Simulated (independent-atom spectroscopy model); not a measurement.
Line intensities are computed for a thin foil, without absorption or detector efficiency. Only a fixed set of main lines is modelled (Kα, Kβ; from Sc Lℓ, Lη, Lα, Lβ1-4,6,15, Lγ1-3; from Gd Mα and Mβ, which are rough), and Siegbahn partners within 80 eV are merged at their weighted mean. Lines under 0.5 % are left out. Conditions: 200 keV beam, spectrum up to 20 keV.

Q: Every element of the compound shows at least one peak. Which elements are present, and in what ratio?

| energy (keV) | relative intensity |
| --- | --- |
| 3.045 | 2.0 |
| 3.272 | 0.65 |
| 3.443 | 53.0 |
| 3.663 | 22.4 |
| 3.734 | 9.4 |
| 3.905 | 6.3 |
| 3.954 | 3.9 |
| 4.132 | 2.7 |
| 4.331 | 1.2 |
| 4.376 | 1.8 |
| 4.465 | 100.0 |
| 4.827 | 44.6 |
| 4.897 | 17.6 |
| 4.994 | 0.87 |
| 5.157 | 15.8 |
| 5.531 | 7.2 |
| 5.804 | 4.0 |

In this model the signal per atom, relative to the largest, is 1.00 for the peak at 3.443, 0.944 for the peak at 4.465.

A: Ba₂Sn. Assignments: 3.045 Sn Lℓ, 3.272 Sn Lη, 3.443 Sn Lα1,2, 3.663 Sn Lβ1, 3.734 Sn Lβ3,4, 3.905 Sn Lβ2,15, 3.954 Ba Lℓ, 4.132 Sn Lγ1, 4.331 Ba Lη, 4.376 Sn Lγ2,3, 4.465 Ba Lα1,2, 4.827 Ba Lβ1, 4.897 Ba Lβ3,4, 4.994 Ba Lβ6, 5.157 Ba Lβ2,15, 5.531 Ba Lγ1, 5.804 Ba Lγ2,3. Intensity over signal per atom gives Sn 53.0/1.00 ≈ 53, Ba 100.0/0.944 ≈ 110, in the ratio 1 : 2.
